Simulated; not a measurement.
SnS:
```
SnS
1.0
   11.41056     0.00000     0.00000
    0.00000     3.95954     0.00000
    0.00000     0.00000     4.52712
Sn S
4 4
Cartesian
  7.10373   0.98988   1.63505
  4.30683   2.96965   2.89207
 10.01211   2.96965   3.89861
  1.39845   0.98988   0.62851
  3.97129   0.98988   0.08026
  7.43927   2.96965   4.44687
  1.73399   2.96965   2.34382
  9.67657   0.98988   2.18330
```

Relaxed with r²SCAN+D4.

Task: Give the Bader charges and basin volumes of the independent atoms, r²SCAN+D4 (plane waves, PAW).

Result: 

```tsv
atom	Bader charge (e)	Bader volume (Å³)
Sn1	+1.02	23.8
S5	-1.02	27.3
```

Space group Pnma. The r²SCAN+D4 relaxation kept the symmetry of its start. Spin–orbit coupling is left out wherever it is not named.

Potentials: the earlier of the program's two PAW sets.
